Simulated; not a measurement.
GePt3 and its competing phases

The calculation used an electronic-structure code, DFT PBE, scalar-relativistic, plane waves, PAW. All cells share a 420 eV cutoff and Γ-centred k meshes spaced at most about 0.3 Å⁻¹ (about 0.25 or finer for metals, 2π included). No spin polarisation.

Formation energies are uncorrected and refer to the elements' standard structures at the same level.

These are static total energies at zero pressure. These runs have no spin–orbit coupling, which can matter for Pt.

The competitors are the elements and 6 reference phases of this chemical system (from databases or known types: Ge2Pt, Ge2Pt3, Ge3Pt2, GePt, GePt2, GePt3), relaxed at the same level; other known phases may be missing.

The candidate was reached from: NaHg3 type (Fm-3m).

```
Ge Pt
1.0
     0.00000    3.16440    3.16440
     3.16440    0.00000    3.16440
     3.16440    3.16440    0.00000
Ge Pt
1 3
Direct
  0.00000 0.00000 0.00000
  0.25000 0.25000 0.25000
  0.75000 0.75000 0.75000
  0.50000 0.50000 0.50000
```

Question: Where does it stand against these competitors?

Answer: Not the lowest form: another structure of the same formula lies lower. Its formation energy is -0.083 eV/atom. The lowest competing phase at this composition is this:

```json
{"phase": "GePt3", "space group": "C2/m (No. 12)", "source": "Materials Project", "share of atoms": "1.0000", "ΔE_f (eV/atom)": "-0.317"}
```

The candidate lies 0.23 eV/atom above this phase. The candidate matches no cell in the subsets of the Crystallography Open Database and the Materials Project at hand. The margin is far too high for a likely synthesis. It has the BiF3 (D0_3) type.
